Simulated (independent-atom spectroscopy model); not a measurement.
Simulated: specular X-ray reflectivity by Parratt recursion with Névot-Croce roughness and Henke factors; no beam divergence or background; θ is the grazing angle of incidence, not 2θ. Photon energy 8047.8 eV (λ = 1.5406 Å).

Problem. A film of Ni lies on InP (density 4.81 g/cm³, roughness 0.28 nm). What thickness, density and surface roughness give this curve?

(θ (°), log₁₀ R): (0.100, -0.01), (0.150, -0.01), (0.200, -0.01), (0.250, -0.02), (0.300, -0.05), (0.350, -0.21), (0.400, -0.48), (0.450, -0.91), (0.500, -1.53), (0.550, -2.33), (0.600, -2.39), (0.650, -2.18), (0.700, -2.17), (0.750, -2.30), (0.800, -2.57), (0.850, -3.01), (0.900, -3.75), (0.950, -4.33), (1.000, -3.68), (1.050, -3.43), (1.100, -3.40), (1.150, -3.50), (1.200, -3.73), (1.250, -4.12), (1.300, -4.79), (1.350, -5.36), (1.400, -4.74), (1.450, -4.45), (1.500, -4.37), (1.550, -4.42), (1.600, -4.56), (1.650, -4.78), (1.700, -5.05), (1.750, -5.22), (1.800, -5.21), (1.850, -5.14), (1.900, -5.10), (1.950, -5.12), (2.000, -5.20), (2.050, -5.30)

Solution. The curve was made with thickness 10.2 nm, density 7.69 g/cm³ and roughness 0.94 nm. In a fit the fringe spacing fixes the thickness, the fringe contrast, and the critical angle where the film's is the higher one, the density, and the decay at high angle the roughness. Three successive clear minima on this grid, from 0.95° to 1.75°, give λ/(2Δsin θ) ≈ 11 nm without a refraction correction.
